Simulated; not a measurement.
## PbO2, one structure, two calculations

Cell: a COD entry, whose atoms a relaxation with PBE at fixed cell left in place.

Space group P4_2/mnm (No. 136); a = 4.9578, c = 3.3878 Å.

```
site  Wyckoff  site symmetry       x       y       z
  Pb       2a           m.mm  0.0000  0.0000  0.0000
   O       4f           m.2m  0.3067  0.3067  0.0000
```

One atom of each set is listed.

First run. Level of theory: DFT, PBE, plane waves and PAW, scalar-relativistic, 420 eV cutoff, Γ-centred 5×5×7 k-points, Fermi–Dirac smearing 0.02 eV.

```csv
site,V_zz (10²¹ V/m²),η
Pb,13.38,0.49
O,-12.65,0.20
```

Second run. The same atoms and settings, except that the functional is PBEsol.

(1) Given the first result, estimate the second.

## Answers

(1) 

```tsv
site	V_zz	η	change of V_zz
Pb	13.43	0.49	+0.05
O	-12.56	0.20	+0.09
```

The largest change of V_zz is on O, from -12.65 to -12.56. In per cent, |V_zz| changes by 0 on Pb, -1 on O (all sites that start above 0.5).

Spin–orbit coupling is left out, which by the program's warning shifts gradients at and beside heavy atoms such as Pb by some per cent, and by up to a factor of two.
For the first run: At this cell the PBE pressure is 9 GPa, so with PBE the cell would grow if it were relaxed. With a gap of 0.13 eV under a smearing of 0.02 eV the band edges are partly filled, so small gradients can hang on the smearing and the k-mesh.
For the second run: With a gap of 0.14 eV under a smearing of 0.02 eV the band edges are partly filled, so small gradients can hang on the smearing and the k-mesh.

Timing: of two timed runs behind this (inputs of 6 atoms), the shorter took 7.3 s of wall time and the longer 8.7 s, on one thread of Arm Neoverse V2. Launch command: `dft run input.yaml --threads 1 --pin off --max-ram 3072MiB --backend cpu --events-out ev --progress --plain --runs-dir out`. The hosts were shared with other jobs. The program was a development build.
